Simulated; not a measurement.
A starting guess for InSb:

```yaml
crystal:
  lattice:
    - [4.65330, 0.00000, 0.00000]
    - [-2.32665, 4.02988, 0.00000]
    - [0.00000, 0.00000, 7.62104]
  atoms:
    - { symbol: In, position: [0.66667, 0.33333, 0.00000] }
    - { symbol: In, position: [0.33333, 0.66667, 0.50000] }
    - { symbol: Sb, position: [0.66667, 0.33333, 0.62520] }
    - { symbol: Sb, position: [0.33333, 0.66667, 0.12520] }
```

Task: What pressure and largest force component does the unnamed program at the PBEsol level (PAW) find here?

Result: -1.2 GPa and 0.01 eV/Å.

Task: Cell and atoms are relaxed under the start's symmetry. What changes?

Result: The volume shrinks by 2.9 % and the energy changes by -4 meV/atom; space group P6_3mc. Structure at the end of this first relaxation, on a coarse k-mesh:
```yaml
crystal:
  lattice:
    - [4.60024, 0.00000, 0.00000]
    - [-2.30012, 3.98392, 0.00000]
    - [0.00000, 0.00000, 7.57530]
  atoms:
    - { symbol: In, position: [0.66667, 0.33333, 0.99940] }
    - { symbol: In, position: [0.33333, 0.66667, 0.49940] }
    - { symbol: Sb, position: [0.66667, 0.33333, 0.62580] }
    - { symbol: Sb, position: [0.33333, 0.66667, 0.12580] }
```

The cell is a constructed one: the wurtzite structure type filled with these elements. It is not the phase usual at ambient conditions (space group No. 216). The cell was relaxed with PBEsol (later HSE06) under the symmetry of its start; its stability against distortions is not shown here. Scalar-relativistic: spin–orbit coupling is off unless named, which matters more the heavier the elements.

Potentials: the later of the program's two PAW sets.
